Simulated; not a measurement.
A starting guess for SbPd:

```
CELL_PARAMETERS angstrom
      3.32661     0.00000     0.00000
      0.00000     3.32661     0.00000
      0.00000     0.00000     3.32661
ATOMIC_POSITIONS crystal
  Pd 0.00000 0.00000 0.00000
  Sb 0.50000 0.50000 0.50000
```

Q: What pressure does r²SCAN (plane waves, PAW) find here?

A: 7.8 GPa.

Q: Cell and atoms are relaxed under the start's symmetry. What changes?

A: The volume grows by 6.2 % and the energy changes by -26 meV/atom; space group Pm-3m. Structure at the end of this first relaxation, on a coarse k-mesh:
```
CELL_PARAMETERS angstrom
      3.39417     0.00000     0.00000
      0.00000     3.39417     0.00000
      0.00000     0.00000     3.39417
ATOMIC_POSITIONS crystal
  Pd 0.00000 0.00000 0.00000
  Sb 0.50000 0.50000 0.50000
```

The cell is a constructed one: a structure type filled with these elements; neither database checked (COD, Materials Project) lists it. COD files the formula under space group No. 194. Whether it is the stable phase at ambient conditions was not checked. The cell was relaxed with r²SCAN under the symmetry of its start; its stability against distortions is not shown here. The run is not spin-polarised. Scalar-relativistic: spin–orbit coupling is off unless named, which matters more the heavier the elements.

Potentials: the earlier of the program's two PAW sets. The files were generated under PBE; for other functionals the program regenerates the frozen cores, and for LDA and PBEsol the local potential too.
